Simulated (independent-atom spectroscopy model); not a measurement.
Calculated for a thin film: kinematic factor at the mean atomic weight, Rutherford cross section in the laboratory frame with L'Ecuyer screening, area = atoms × cross section. Energy loss, isotope splitting and nuclear resonances are left out, resolution is ideal, and atoms about as light as the ion give no peak. Conditions: 2.3 MeV ⁴He ions, scattering angle 160°.

**Question.** Which composition gives this spectrum?

| energy (keV) | relative intensity |
| --- | --- |
| 1978 | 15.7 |
| 2009 | 37.2 |
| 2108 | 100.0 |

In this model the signal per atom, relative to the largest, is 0.392 for the peak at 1978, 0.465 for the peak at 2009, 1.00 for the peak at 2108.

A. Hf₂In₃Rh
B. Hf₅In₄Rh₂
C. Hf₂In₃Rh₂
D. Hf₁₀In₅Rh₄

**Answer.** B. Assignments: 1978 Rh, 2009 In, 2108 Hf. Intensity over signal per atom gives Rh 15.7/0.392 ≈ 40, In 37.2/0.465 ≈ 80, Hf 100.0/1.00 ≈ 100, in the ratio 2 : 4 : 5.
